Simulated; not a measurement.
Question: Zr2Cu (MoSi2 or CaC2 type, I4/mmm) is relaxed with the unnamed program at the PBEsol level (PAW). What lattice parameters of the conventional cell result?

Answer: a = 3.188 Å, c = 11.041 Å.

Question: Give the free coordinates with the occupied sites.

Answer: In one choice of origin and axes:

| atom | site | symmetry | x | y | z |
|---|---|---|---|---|---|
| Cu | 2a | 4/mmm | 0.0000 | 0.0000 | 0.0000 |
| Zr | 4e | 4mm | 0.0000 | 0.0000 | 0.3465 |

The workflow started from an entry of the Crystallography Open Database (COD), which files this formula under 2 space groups. Whether it is the stable phase at ambient conditions was not checked. The cell was relaxed with PBEsol under the symmetry of its start; whether a distortion lowers the energy is not shown. No spin polarisation was allowed. Axis ratios of metals converge slowly with the k-mesh, so a and c are less sure than the volume.

Potentials: the later of the program's two PAW sets.
